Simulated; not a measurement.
Task: TaRu (CsCl type, Pm-3m) is relaxed with r²SCAN (plane waves, PAW). What lattice parameters of the conventional cell result?

Result: a = 3.154 Å.

The workflow started from an entry of the Crystallography Open Database (COD), which files this formula under 2 space groups. Its standing as an ambient phase is unchecked. Symmetry was held in the r²SCAN relaxation; whether a distortion lowers the energy is not shown. No spin polarisation was allowed. Scalar-relativistic: spin–orbit coupling is off unless named, which matters more the heavier the elements.

Potentials: the later of the program's two PAW sets.
